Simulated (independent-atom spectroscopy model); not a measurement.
**Er₂MgNi₂: ion backscattering**

Material: Er₂MgNi₂, density 8.195 g/cm³ (from a DFT-relaxed cell). Simulated ion backscattering from a thin film (Rutherford cross sections with L'Ecuyer screening, mean atomic weights, no energy loss or resonances); ideal resolution, and atoms about as light as the ion give no peak.

Conditions: 3 MeV ⁷Li ions, scattering angle 165°.

```tsv
energy (keV)	assignment	relative intensity	kinematic factor	cross section (b/sr)
932	Mg	1.3	0.3108	0.163
1871	Ni	16.7	0.6236	1.02
2544	Er	100.0	0.8479	6.09
```
